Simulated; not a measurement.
Relaxed-ion elastic tensor of RbHO in space group P2_1/m (No. 11; Rb on 2e, H on 2e, O on 2e) in GPa (Voigt order), PBEsol (plane waves, PAW); density 3.45 g/cm³, 16.43 Å³ per atom.

```
43.2  18.2  10.1   0.0  -0.1   0.0
18.2  37.4   7.1   0.0  -2.6   0.0
10.1   7.1  27.8   0.0   1.7   0.0
 0.0   0.0   0.0  -0.1   0.0  -0.6
-0.1  -2.6   1.7   0.0   6.8   0.0
 0.0   0.0   0.0  -0.6   0.0  20.0
```

Q: Is the crystal mechanically stable?

A: On the edge, within the error: the smallest eigenvalue of C is -0.1 GPa.

The workflow started from a Materials Project entry (that database holds measured and hypothetical structures alike); the Crystallography Open Database copy checked does not list it. Its standing as an ambient phase is unchecked. The cell was relaxed with PBEsol under the symmetry of its start; whether a distortion lowers the energy is not shown.

Potentials: the later of the program's two PAW sets.
